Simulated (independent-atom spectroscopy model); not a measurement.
## Hf₂Al₃Ag: ion backscattering

Material: Hf₂Al₃Ag, density 8.719 g/cm³ (from a DFT-relaxed cell). Calculated for a thin film: kinematic factor at the mean atomic weight, Rutherford cross section in the laboratory frame with L'Ecuyer screening, area = atoms × cross section. Energy loss, isotope splitting and nuclear resonances are left out, resolution is ideal, and atoms about as light as the ion give no peak.

Input settings:

```yaml
task: "rbs"
elements: ["Hf", "Al", "Ag"]
counts: [2, 3, 1]
density: 8.719   # g/cm^3
ion: "Li"
ion_energy: 2.0   # MeV
scattering_angle: 165   # deg
```

Conditions: 2 MeV ⁷Li ions, scattering angle 165°.

```csv
energy (keV),assignment,relative intensity,kinematic factor,cross section (b/sr)
702,Al,4.4,0.3511,0.444
1548,Ag,21.4,0.7741,6.52
1713,Hf,100.0,0.8567,15.2
```

Q: How do the shares of the listed intensity compare with the atomic fractions?

A: Hf: 79.5 % of the intensity, 33.3 % of the atoms; Ag: 17.0 % of the intensity, 16.7 % of the atoms; Al: 3.5 % of the intensity, 50.0 % of the atoms. The Rutherford cross section grows roughly as Z².
